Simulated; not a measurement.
# O, first-principles data

O:
```xyz
4
Lattice="3.2787 0.0000 0.0000 0.0000 3.2761 0.0000 -1.6220 0.0000 3.7020" Properties=species:S:1:pos:R:3 pbc="T T T"
O      1.6393     1.6381     0.5980
O      0.0174     1.6381     3.1040
O      0.0000     0.0000     0.5980
O      1.6567     0.0000     3.1040
```
The run is spin-polarised; directions of the spins, atom by atom: ↑ ↑ ↓ ↓.

Space group C2/m (No. 12), α-O2; conventional cell a = 3.279 Å, b = 3.276 Å, c = 4.042 Å, α = γ = 90.00°, β = 113.66°.

Method: plane-wave PAW LDA. The cell and atoms are relaxed at this level. Other levels are named where they apply.

Cell and energy:

```yaml
volume_per_atom: 9.94 Å³
density: 2.67 g/cm³
```

Electronic structure:

```yaml
band_gap: 0.36 eV (direct)
valence_band_maximum: at D (k = 0.000, 0.500, 0.500 in fractions of the reciprocal vectors)
conduction_band_minimum: at D (k = 0.000, 0.500, 0.500 in fractions of the reciprocal vectors)
```

Magnetism:

```yaml
magnetic_order: antiferromagnetic
net_moment: 0.00 μB per atom
```

Symmetry was held in the LDA relaxation, as lowered by the spin order. The final state is antiferromagnetic, chosen from 5 collinear starts compared on coarse meshes (ties went to the first, and starts can fall back to one state), not a proven ground state. Textbook magnetic order: antiferromagnetic. The substance is a gas or liquid at ambient conditions; this is its low-temperature solid. No Hubbard U is applied. LDA strongly overbinds this crystal of weakly bound molecules: the relaxed cell is far denser than real α-O2, and the molecules sit much too close together. The moments shrink with it, from 0.97 μB per atom in the larger starting cell to 0.42 μB, so the density and band gap here are those of a collapsed LDA cell, not of real solid oxygen. A dispersion correction would add further attraction and not mend this. Point labels and valley counts follow the cell and symmetry of the run, lower than the named group.

Potentials: the earlier of the program's two PAW sets. The files were generated under PBE; for other functionals the program regenerates the frozen cores, and for LDA and PBEsol the local potential too.
